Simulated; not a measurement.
## How far is this LaSb from the hull?

All numbers below come from DFT PBE, scalar-relativistic, plane waves, PAW. All cells share a 420 eV cutoff and Γ-centred k meshes spaced at most about 0.3 Å⁻¹ (about 0.25 or finer for metals, 2π included). No spin polarisation.

The zero of energy is the elements' standard structures at the same level; no fitted shifts are applied.

All energies are static (0 K, no zero-point motion). Spin–orbit coupling, which can matter for Sb, is left out.

The competitors are the elements and 4 reference phases of this chemical system (from databases or known types: La2Sb, La4Sb3, LaSb, LaSb2), relaxed at the same level; other known phases may be missing.

The candidate was reached from: LaI type (P6_3/mmc).

```xyz
4
Lattice="4.5710 0.0000 0.0000 -2.2855 3.9586 0.0000 0.0000 0.0000 8.0378" Properties=species:S:1:pos:R:3 pbc="T T T"
La    0.0000    0.0000    0.0000
La    0.0000    0.0000    4.0189
Sb    0.0000    2.6391    2.0095
Sb    2.2855    1.3195    6.0284
```

Question: Is it stable, and against what?

Answer: Not the lowest form: another structure of the same formula lies lower. Its formation energy is -1.128 eV/atom. The lowest competing phase at this composition is this:

| phase | space group | source | share of atoms | ΔE_f (eV/atom) |
| --- | --- | --- | --- | --- |
| LaSb | Fm-3m (No. 225) | Materials Project | 1.0000 | -1.277 |

The candidate lies 149 meV/atom above this phase. The candidate matches no cell in the subsets of the Crystallography Open Database and the Materials Project at hand. It is metastable at best. Whether it is a true minimum wasn't tested by phonons. It has the nickel arsenide type.
